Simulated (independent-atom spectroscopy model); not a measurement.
# Ion backscattering of GdSbPd

Material: GdSbPd, density 9.312 g/cm³ (from a DFT-relaxed cell). Calculated for a thin film: kinematic factor at the mean atomic weight, Rutherford cross section in the laboratory frame with L'Ecuyer screening, area = atoms × cross section. Energy loss, isotope splitting and nuclear resonances are left out, resolution is ideal, and atoms about as light as the ion give no peak.

Conditions: 2 MeV ⁴He ions, scattering angle 160°.

```tsv
energy (keV)	assignment	relative intensity	kinematic factor	cross section (b/sr)
1728	Pd	51.8	0.8642	2.88
1760	Sb	63.7	0.8802	3.54
1812	Gd	100.0	0.9060	5.56
```

Question: How do the shares of the listed intensity compare with the atomic fractions?

Answer: Gd: 46.4 % of the intensity, 33.3 % of the atoms; Sb: 29.5 % of the intensity, 33.3 % of the atoms; Pd: 24.0 % of the intensity, 33.3 % of the atoms. The Rutherford cross section grows roughly as Z².
